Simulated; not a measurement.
Q: C in space group R-3m (No. 166; C on 6c, C on 6c) is relaxed with LDA in a plane-wave PAW code. What lattice parameters of the conventional cell result?

A: a = 2.445 Å, c = 20.819 Å.

Q: Give the free coordinates with the occupied sites.

A: In one choice of origin and axes:

```tsv
atom	site	symmetry	x	y	z
C	6c	3m	0.0000	0.0000	0.0800
C	6c	3m	0.0000	0.0000	0.2533
```

Q: Is it a metal or does it have a gap at this level?

A: No gap at this level.

The workflow started from a Materials Project entry (that database holds measured and hypothetical structures alike); the Crystallography Open Database files this formula in space group No. 166, but the cells were not matched. It is not the phase usual at ambient conditions (space group No. 194, 227). Symmetry was held in the LDA relaxation; whether a distortion lowers the energy is not shown. A crystal of weakly bound layers computed without a dispersion correction: the cell and the soft elastic constants depend strongly on that.

Potentials: the later of the program's two PAW sets.
